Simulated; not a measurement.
K3BrO (anti-perovskite, Pm-3m) under volume change, plane-wave PAW r²SCAN, scaled uniformly.

| V (Å³/atom) | E − E(relaxed) (meV/atom) | P (GPa) | gap on the k-mesh (eV) |
|---|---|---|---|
| 25.458 | 19.1 | 2.65 | 1.51 |
| 26.298 | 8.0 | 1.62 | 1.46 |
| 27.137 | 1.9 | 0.74 | 1.41 |
| 27.976 | 0.0 | 0.00 | 1.36 |
| 28.815 | 1.7 | -0.62 | 1.32 |
| 29.655 | [?] | [?] | [?] |
| 30.494 | [?] | [?] | [?] |

### Question
What belongs in the gaps?

### Answer

- 29.655, E − E(relaxed) (meV/atom): 6.3
- 29.655, P (GPa): -1.15
- 29.655, gap on the k-mesh (eV): 1.28
- 30.494, E − E(relaxed) (meV/atom): 13.6
- 30.494, P (GPa): -1.60
- 30.494, gap on the k-mesh (eV): 1.25

### Question
What does a third-order Birch–Murnaghan fit give for V₀, B₀ and B′?

### Answer
V₀ = 27.98 Å³/atom, B₀ = 22.6 GPa, B′ = 4.6.

### Question
How does the gap respond to pressure near equilibrium?

### Answer
dE_g/d ln V ≈ -1.5 eV, so dE_g/dP = −(dE_g/d ln V)/B₀ ≈ 65 meV/GPa (for the gap sampled on this mesh).

The workflow started from a Materials Project entry (that database holds measured and hypothetical structures alike); the Crystallography Open Database copy checked does not list it. Its standing as an ambient phase is unchecked. Symmetry was held in the r²SCAN relaxation; whether a distortion lowers the energy is not shown. Spin–orbit coupling is left out wherever it is not named.

Potentials: the later of the program's two PAW sets.
